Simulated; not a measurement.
With HSE06 in a plane-wave PAW code, AlN in the hexagonal phase (P6_3mc; Al on 2a, Al on 2b, N on 2a, N on 2b) relaxes to a = 3.095 Å, c = 10.020 Å. Al on 2a has 4 nearest neighbours from 1.89 Å (tetrahedral); Al on 2b has 4 nearest neighbours from 1.89 Å (tetrahedral); N on 2a has 4 nearest neighbours from 1.89 Å (tetrahedral); N on 2b has 4 nearest neighbours from 1.89 Å (tetrahedral).

The Kohn–Sham gap is 5.31 eV (indirect). The valence maximum lies at Γ and the conduction minimum at M (3 equivalent valleys).

The bulk modulus is 212 GPa. Bader charges are Al +2.47, N -2.47 e.

A made-up cell: these elements were put on the sites of a structure type. Its sites differ from those of the usual phase in this space group: another stacking or structure type. Symmetry was held in the HSE06 relaxation; whether a distortion lowers the energy is not shown. The hybrid was solved on a coarse mesh, the path and, where they were found, the r²SCAN edge points; its band edges are the extreme levels among these.

Potentials: the later of the program's two PAW sets.
